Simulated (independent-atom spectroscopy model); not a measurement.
Calculated by the mixture rule from the Elam, Ravel and Sieber tables (narrow beam). Densities come from database cells, mostly DFT-relaxed, and some compounds are hypothetical. Photon energy 300 keV.

Task: Order these materials by μ/ρ (cm²/g), smallest first.
A. Rb₃InI₆O₁₈ (4.566 g/cm³)
B. ZnCu₂SnSe₄ (5.676 g/cm³)
C. Ho₂Ge₆Pt (8.699 g/cm³)
D. CeGa (6.616 g/cm³)

Result: B (0.1233), A (0.1517), D (0.1735), C (0.2155).
